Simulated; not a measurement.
A starting guess for Mg$_{3}$SnO:

```
CELL_PARAMETERS angstrom
      4.26000     0.00000     0.00000
      0.00000     4.26000     0.00000
      0.00000     0.00000     4.26000
ATOMIC_POSITIONS crystal
  Sn 0.00000 0.00000 0.00000
  O  0.50000 0.50000 0.50000
  Mg 0.50000 0.50000 0.00000
  Mg 0.50000 0.00000 0.50000
  Mg 0.00000 0.50000 0.50000
```

Question: What pressure does the unnamed program at the r²SCAN level (PAW) find here?

Answer: 5.3 GPa.

Question: Cell and atoms are relaxed under the start's symmetry. What changes?

Answer: The volume grows by 6.3 % and the energy changes by -15 meV/atom; space group Pm-3m. Structure at the end of this first relaxation, on a coarse k-mesh:
```
CELL_PARAMETERS angstrom
      4.34800     0.00000     0.00000
      0.00000     4.34800     0.00000
      0.00000     0.00000     4.34800
ATOMIC_POSITIONS crystal
  Sn 0.00000 0.00000 0.00000
  O  0.50000 0.50000 0.50000
  Mg 0.50000 0.50000 0.00000
  Mg 0.50000 0.00000 0.50000
  Mg 0.00000 0.50000 0.50000
```

The start of the workflow was typed in or built on a structure type; neither database checked (COD, Materials Project) lists it. Its standing as an ambient phase is unchecked. Symmetry was held in the r²SCAN relaxation; whether a distortion lowers the energy is not shown. Scalar-relativistic: spin–orbit coupling is off unless named, which matters more the heavier the elements.

Potentials: the earlier of the program's two PAW sets. The files were generated under PBE; for other functionals the program regenerates the frozen cores, and for LDA and PBEsol the local potential too.
